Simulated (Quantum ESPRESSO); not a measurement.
Cs$_{2}$NaBiBr$_{6}$, space group Fm-3m (No. 225):

```yaml
crystal:
  lattice:
    - [0.00000, 5.82507, 5.82507]
    - [5.82507, 0.00000, 5.82507]
    - [5.82507, 5.82507, 0.00000]
  atoms:
    - { symbol: Cs, position: [0.75000, 0.75000, 0.75000] }
    - { symbol: Cs, position: [0.25000, 0.25000, 0.25000] }
    - { symbol: Na, position: [0.50000, 0.50000, 0.50000] }
    - { symbol: Bi, position: [0.00000, 0.00000, 0.00000] }
    - { symbol: Br, position: [0.75344, 0.24656, 0.24656] }
    - { symbol: Br, position: [0.24656, 0.75344, 0.75344] }
    - { symbol: Br, position: [0.24656, 0.75344, 0.24656] }
    - { symbol: Br, position: [0.75344, 0.24656, 0.75344] }
    - { symbol: Br, position: [0.24656, 0.24656, 0.75344] }
    - { symbol: Br, position: [0.75344, 0.75344, 0.24656] }
```
The geometry is a computed Materials Project entry, not a measured one. It is Cs2NaBiBr6 in Fm-3m; whether this form has been observed was not checked. Stability against distortions was not tested.

| site | Wyckoff letter | site symmetry |
|---|---|---|
| Cs | c | -43m |
| Na | b | m-3m |
| Bi | a | m-3m |
| Br | e | 4mm |

Cores are frozen. Against all-electron runs on small test molecules, this scheme's |Vzz| missed by −5 % on Br.

Task: Where does symmetry force the field gradient to vanish or to be axial, and what does PBE PAW (JTH datasets; density from pw.x of a modified build of Quantum ESPRESSO, gradients reconstructed from it by a script) give?

Result: 
| site | by symmetry | Vzz (a.u.) | η_Q |
|---|---|---|---|
| Cs | vanishes (cubic site) | 0 | – |
| Na | vanishes (cubic site) | 0 | – |
| Bi | vanishes (cubic site) | 0 | – |
| Br | axial, η = 0 (an axis of order 3 or more) | 2.319 | 0.00 |
